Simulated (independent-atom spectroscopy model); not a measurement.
X-ray reflectivity of InP / Si

Simulated: specular X-ray reflectivity by Parratt recursion with Névot-Croce roughness and Henke factors; no beam divergence or background; θ is the grazing angle of incidence, not 2θ. Photon energy 10000 eV; layers from the top.

```csv
layer,density (g/cm³),thickness (nm),roughness of its top (nm)
InP,4.18,10.3,0.38
Si,2.33,substrate,0.89
```

| θ (°) | log₁₀ R |
| --- | --- |
| 0.1 | -0.03 |
| 0.15 | -0.05 |
| 0.2 | -0.29 |
| 0.25 | -0.66 |
| 0.3 | -1.14 |
| 0.35 | -1.76 |
| 0.4 | -2.40 |
| 0.45 | -2.52 |
| 0.5 | -2.46 |
| 0.55 | -2.53 |
| 0.6 | -2.74 |
| 0.65 | -3.06 |
| 0.7 | -3.40 |
| 0.75 | -3.55 |
| 0.8 | -3.52 |
| 0.85 | -3.52 |
| 0.9 | -3.61 |
| 0.95 | -3.79 |
| 1 | -4.01 |
| 1.05 | -4.19 |
| 1.1 | -4.25 |
| 1.15 | -4.27 |
| 1.2 | -4.32 |
| 1.25 | -4.41 |
| 1.3 | -4.55 |
| 1.35 | -4.69 |
| 1.4 | -4.80 |
| 1.45 | -4.87 |
| 1.5 | -4.92 |
| 1.55 | -4.99 |
| 1.6 | -5.08 |
| 1.65 | -5.19 |
| 1.7 | -5.29 |
| 1.75 | -5.38 |
| 1.8 | -5.45 |
| 1.85 | -5.52 |
| 1.9 | -5.60 |
| 1.95 | -5.69 |
| 2 | -5.78 |
| 2.05 | -5.86 |
| 2.1 | -5.95 |
| 2.15 | -6.03 |
| 2.2 | -6.11 |
| 2.25 | -6.19 |
| 2.3 | -6.27 |
| 2.35 | -6.36 |
| 2.4 | -6.44 |
| 2.45 | -6.53 |
| 2.5 | -6.61 |
| 2.55 | -6.69 |

The reflectivity stays below one half from 0.25° on. Away from its ends the grid shows 2 minima deeper than 0.02 in log₁₀ R, and log₁₀ R is -6.7 at 2.55°.
